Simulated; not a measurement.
A starting guess for CsBr:

```yaml
crystal:
  lattice:
    - [4.28600, 0.00000, 0.00000]
    - [0.00000, 4.28600, 0.00000]
    - [0.00000, 0.00000, 4.28600]
  atoms:
    - { symbol: Cs, position: [0.00000, 0.00000, 0.00000] }
    - { symbol: Br, position: [0.50000, 0.50000, 0.50000] }
```

Task: What pressure does the unnamed program at the PBE level (PAW) find here?

Result: 1.1 GPa.

Task: Cell and atoms are relaxed under the start's symmetry. What changes?

Result: The volume grows by 7.4 % and the energy changes by -9 meV/atom; space group Pm-3m. Structure at the end of this first relaxation, on a coarse k-mesh:
```yaml
crystal:
  lattice:
    - [4.38931, 0.00000, 0.00000]
    - [0.00000, 4.38931, 0.00000]
    - [0.00000, 0.00000, 4.38931]
  atoms:
    - { symbol: Cs, position: [0.00000, 0.00000, 0.00000] }
    - { symbol: Br, position: [0.50000, 0.50000, 0.50000] }
```

The PBE relaxation kept the symmetry of its start. Scalar-relativistic: spin–orbit coupling is off unless named, which matters more the heavier the elements.

Potentials: the later of the program's two PAW sets.
